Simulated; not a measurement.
An O vacancy in α-quartz SiO2, 71 atoms, charge +2

A calculation with the program (PAW, plane waves); the settings stand in the input.

Input file:

```yaml
crystal:
  lattice:
    - [9.901639, 0.000000, 0.000000]
    - [-4.950819, 8.575071, 0.000000]
    - [0.000000, 0.000000, 10.885880]
  atoms:
    - { symbol: Si, position: [0.245945, 0.010610, 0.161267] }
    - { symbol: Si, position: [0.233687, 0.986791, 0.672957] }
    - { symbol: Si, position: [0.242036, 0.514166, 0.164301] }
    - { symbol: Si, position: [0.212968, 0.498651, 0.683181] }
    - { symbol: Si, position: [0.729868, 0.003301, 0.172418] }
    - { symbol: Si, position: [0.731829, 0.991409, 0.667413] }
    - { symbol: Si, position: [0.756339, 0.520282, 0.159111] }
    - { symbol: Si, position: [0.730963, 0.490437, 0.660413] }
    - { symbol: Si, position: [0.008907, 0.243651, 0.327478] }
    - { symbol: Si, position: [0.987978, 0.221560, 0.845492] }
    - { symbol: Si, position: [0.015049, 0.748540, 0.335381] }
    - { symbol: Si, position: [0.986710, 0.728503, 0.833637] }
    - { symbol: Si, position: [0.581343, 0.195953, 0.251463] }
    - { symbol: Si, position: [0.494513, 0.235354, 0.833389] }
    - { symbol: Si, position: [0.503179, 0.737319, 0.339233] }
    - { symbol: Si, position: [0.490315, 0.735333, 0.833837] }
    - { symbol: Si, position: [0.267498, 0.274388, 0.001055] }
    - { symbol: Si, position: [0.197772, 0.244024, 0.523080] }
    - { symbol: Si, position: [0.254429, 0.766649, 0.995189] }
    - { symbol: Si, position: [0.264366, 0.759198, 0.506112] }
    - { symbol: Si, position: [0.761698, 0.276096, 0.002714] }
    - { symbol: Si, position: [0.775336, 0.258630, 0.499292] }
    - { symbol: Si, position: [0.755217, 0.769678, 0.997897] }
    - { symbol: Si, position: [0.768519, 0.761279, 0.499100] }
    - { symbol: O, position: [0.226376, 0.155815, 0.116672] }
    - { symbol: O, position: [0.205127, 0.120896, 0.605937] }
    - { symbol: O, position: [0.210648, 0.648247, 0.110862] }
    - { symbol: O, position: [0.187271, 0.627056, 0.613515] }
    - { symbol: O, position: [0.687219, 0.153523, 0.135272] }
    - { symbol: O, position: [0.707500, 0.126455, 0.604578] }
    - { symbol: O, position: [0.708412, 0.644007, 0.109411] }
    - { symbol: O, position: [0.698222, 0.619493, 0.597644] }
    - { symbol: O, position: [0.400501, 0.068839, 0.249101] }
    - { symbol: O, position: [0.359028, 0.068941, 0.781437] }
    - { symbol: O, position: [0.377407, 0.581727, 0.268200] }
    - { symbol: O, position: [0.353623, 0.570245, 0.780053] }
    - { symbol: O, position: [0.876910, 0.085540, 0.263463] }
    - { symbol: O, position: [0.860454, 0.064330, 0.777220] }
    - { symbol: O, position: [0.886670, 0.592648, 0.264778] }
    - { symbol: O, position: [0.854931, 0.566692, 0.772106] }
    - { symbol: O, position: [0.427270, 0.306304, 0.934568] }
    - { symbol: O, position: [0.425920, 0.776103, 0.455293] }
    - { symbol: O, position: [0.418698, 0.801713, 0.935449] }
    - { symbol: O, position: [0.944975, 0.286863, 0.450883] }
    - { symbol: O, position: [0.907549, 0.259428, 0.961888] }
    - { symbol: O, position: [0.934708, 0.794680, 0.444895] }
    - { symbol: O, position: [0.915865, 0.796796, 0.936147] }
    - { symbol: O, position: [0.143145, 0.206168, 0.384874] }
    - { symbol: O, position: [0.127662, 0.199755, 0.899577] }
    - { symbol: O, position: [0.143535, 0.711013, 0.392628] }
    - { symbol: O, position: [0.115571, 0.692875, 0.893993] }
    - { symbol: O, position: [0.661793, 0.196212, 0.378479] }
    - { symbol: O, position: [0.624419, 0.206358, 0.903221] }
    - { symbol: O, position: [0.644995, 0.714350, 0.386498] }
    - { symbol: O, position: [0.619656, 0.702763, 0.895550] }
    - { symbol: O, position: [0.081341, 0.381917, 0.229347] }
    - { symbol: O, position: [0.053885, 0.363380, 0.745150] }
    - { symbol: O, position: [0.094134, 0.892906, 0.239485] }
    - { symbol: O, position: [0.066700, 0.858529, 0.725458] }
    - { symbol: O, position: [0.604760, 0.363128, 0.213181] }
    - { symbol: O, position: [0.569145, 0.351969, 0.717470] }
    - { symbol: O, position: [0.572064, 0.884563, 0.242301] }
    - { symbol: O, position: [0.566300, 0.859741, 0.722443] }
    - { symbol: O, position: [0.289634, 0.437520, 0.053046] }
    - { symbol: O, position: [0.262738, 0.413336, 0.573595] }
    - { symbol: O, position: [0.274211, 0.930553, 0.042324] }
    - { symbol: O, position: [0.300305, 0.923963, 0.565942] }
    - { symbol: O, position: [0.815907, 0.450292, 0.048149] }
    - { symbol: O, position: [0.792258, 0.417940, 0.553337] }
    - { symbol: O, position: [0.770319, 0.931410, 0.055199] }
    - { symbol: O, position: [0.798691, 0.921831, 0.563957] }
  symmetry: { detect: false }
kpoints:
  mp_grid: { grid: [1, 1, 1], shift: [0.25, 0.25, 0.25] }
hamiltonian:
  xc: pbesol
total_charge: 2
scf:
  occupations: { method: fermi_dirac, width: 0.01 }
neb:
  images: 5
  f_tol: 0.06
  max_iterations: 90
  relax_end_points: true
  final_atoms:
    - { symbol: Si, position: [0.245945, 0.010610, 0.161267] }
    - { symbol: Si, position: [0.233687, 0.986791, 0.672957] }
    - { symbol: Si, position: [0.242036, 0.514166, 0.164301] }
    - { symbol: Si, position: [0.212968, 0.498651, 0.683181] }
    - { symbol: Si, position: [0.729868, 0.003301, 0.172418] }
    - { symbol: Si, position: [0.731829, 0.991409, 0.667413] }
    - { symbol: Si, position: [0.756339, 0.520282, 0.159111] }
    - { symbol: Si, position: [0.730963, 0.490437, 0.660413] }
    - { symbol: Si, position: [0.008907, 0.243651, 0.327478] }
    - { symbol: Si, position: [0.987978, 0.221560, 0.845492] }
    - { symbol: Si, position: [0.015049, 0.748540, 0.335381] }
    - { symbol: Si, position: [0.986710, 0.728503, 0.833637] }
    - { symbol: Si, position: [0.581343, 0.195953, 0.251463] }
    - { symbol: Si, position: [0.494513, 0.235354, 0.833389] }
    - { symbol: Si, position: [0.503179, 0.737319, 0.339233] }
    - { symbol: Si, position: [0.490315, 0.735333, 0.833837] }
    - { symbol: Si, position: [0.267498, 0.274388, 0.001055] }
    - { symbol: Si, position: [0.197772, 0.244024, 0.523080] }
    - { symbol: Si, position: [0.254429, 0.766649, 0.995189] }
    - { symbol: Si, position: [0.264366, 0.759198, 0.506112] }
    - { symbol: Si, position: [0.761698, 0.276096, 0.002714] }
    - { symbol: Si, position: [0.775336, 0.258630, 0.499292] }
    - { symbol: Si, position: [0.755217, 0.769678, 0.997897] }
    - { symbol: Si, position: [0.768519, 0.761279, 0.499100] }
    - { symbol: O, position: [0.226376, 0.155815, 0.116672] }
    - { symbol: O, position: [0.205127, 0.120896, 0.605937] }
    - { symbol: O, position: [0.210648, 0.648247, 0.110862] }
    - { symbol: O, position: [0.187271, 0.627056, 0.613515] }
    - { symbol: O, position: [0.687219, 0.153523, 0.135272] }
    - { symbol: O, position: [0.707500, 0.126455, 0.604578] }
    - { symbol: O, position: [0.708412, 0.644007, 0.109411] }
    - { symbol: O, position: [0.698222, 0.619493, 0.597644] }
    - { symbol: O, position: [0.400501, 0.068839, 0.249101] }
    - { symbol: O, position: [0.359028, 0.068941, 0.781437] }
    - { symbol: O, position: [0.377407, 0.581727, 0.268200] }
    - { symbol: O, position: [0.353623, 0.570245, 0.780053] }
    - { symbol: O, position: [0.876910, 0.085540, 0.263463] }
    - { symbol: O, position: [0.860454, 0.064330, 0.777220] }
    - { symbol: O, position: [0.886670, 0.592648, 0.264778] }
    - { symbol: O, position: [0.854931, 0.566692, 0.772106] }
    - { symbol: O, position: [0.427270, 0.306304, 0.934568] }
    - { symbol: O, position: [0.425920, 0.776103, 0.455293] }
    - { symbol: O, position: [0.418698, 0.801713, 0.935449] }
    - { symbol: O, position: [0.944975, 0.286863, 0.450883] }
    - { symbol: O, position: [0.907549, 0.259428, 0.961888] }
    - { symbol: O, position: [0.934708, 0.794680, 0.444895] }
    - { symbol: O, position: [0.915865, 0.796796, 0.936147] }
    - { symbol: O, position: [0.143145, 0.206168, 0.384874] }
    - { symbol: O, position: [0.127662, 0.199755, 0.899577] }
    - { symbol: O, position: [0.143535, 0.711013, 0.392628] }
    - { symbol: O, position: [0.115571, 0.692875, 0.893993] }
    - { symbol: O, position: [0.661793, 0.196212, 0.378479] }
    - { symbol: O, position: [0.624419, 0.206358, 0.903221] }
    - { symbol: O, position: [0.644995, 0.714350, 0.386498] }
    - { symbol: O, position: [0.619656, 0.702763, 0.895550] }
    - { symbol: O, position: [0.081341, 0.381917, 0.229347] }
    - { symbol: O, position: [0.053885, 0.363380, 0.745150] }
    - { symbol: O, position: [0.094134, 0.892906, 0.239485] }
    - { symbol: O, position: [0.066700, 0.858529, 0.725458] }
    - { symbol: O, position: [0.604760, 0.363128, 0.213181] }
    - { symbol: O, position: [0.569145, 0.351969, 0.717470] }
    - { symbol: O, position: [0.572064, 0.884563, 0.242301] }
    - { symbol: O, position: [0.566300, 0.859741, 0.722443] }
    - { symbol: O, position: [0.289634, 0.437520, 0.053046] }
    - { symbol: O, position: [0.426880, 0.293670, 0.440390] }
    - { symbol: O, position: [0.274211, 0.930553, 0.042324] }
    - { symbol: O, position: [0.300305, 0.923963, 0.565942] }
    - { symbol: O, position: [0.815907, 0.450292, 0.048149] }
    - { symbol: O, position: [0.792258, 0.417940, 0.553337] }
    - { symbol: O, position: [0.770319, 0.931410, 0.055199] }
    - { symbol: O, position: [0.798691, 0.921831, 0.563957] }
```

Started with:

```sh
dft run in.yaml --threads 4 --pin off --max-ram 42750MiB --runs-dir r --events-out ev --progress --plain --backend cuda --devices 0, --max-vram 37GiB
```

The end of the output:

```
  atom  45  O     -0.00625175     0.02357698    -0.01493104
  atom  46  O      0.00518621     0.01656818     0.00126126
  atom  47  O      0.00933466    -0.01150841    -0.00375674
  atom  48  O      0.03321920    -0.07614211     0.04598221
  atom  49  O      0.01565419     0.00794329    -0.01932468
  atom  50  O     -0.00064654     0.01974662    -0.00041987
  atom  51  O     -0.00707972     0.00607420     0.00466934
  atom  52  O      0.00601037    -0.00692731     0.00563742
  atom  53  O      0.01956232     0.01545040    -0.00210721
  atom  54  O     -0.00496874     0.00922997    -0.00255397
  atom  55  O      0.01554459     0.00780228     0.00941325
  atom  56  O     -0.02751699    -0.03662481     0.00334011
  atom  57  O      0.01200822    -0.00516003    -0.01248026
  atom  58  O     -0.00981835    -0.01094953    -0.00396649
  atom  59  O      0.01819580    -0.02627251     0.01237226
  atom  60  O     -0.01221157     0.00136900     0.02114581
  atom  61  O      0.00513178     0.00415513     0.01955786
  atom  62  O      0.02274482    -0.00775242    -0.01653392
  atom  63  O      0.01154841     0.00651918     0.00318740
  atom  64  O     -0.00010294     0.00787540    -0.00183932
  atom  65  O      0.21021508    -0.19190261    -0.23733623
  atom  66  O      0.02423183     0.00660830     0.00341294
  atom  67  O     -0.02976663     0.03909081    -0.01593114
  atom  68  O     -0.01824562    -0.02773643     0.01318519
  atom  69  O      0.00412223     0.00878260     0.03035494
  atom  70  O      0.00003865    -0.00814610     0.00431061
  atom  71  O     -0.00215215     0.00651903    -0.01024750
  max |Σ_I F_I| component: 2.15e-5 eV/Å
End of that report.
Error: NEB band stopped at iteration 19: every band force meets `neb.f_tol`, and the climbing image, 2.05 eV above the higher end point, is dissociated in a way that neither end point is, and its saddle order is undetermined (the force calls were inconclusive, a negative curvature could not be distinguished from the path's own, the only one lies far off the path, or fixed occupations may fill a le
a run's events are kept only if it was started with --events-out <file>, and are in that file
```

No converged result was reached.

Time and hardware: the PBEsol path search behind this (71 atoms in its input) lasted 1.7 min of wall time on one NVIDIA H100 GPU, with 4 threads of AMD EPYC 7R13. The host was shared with other jobs. The program was a development build.
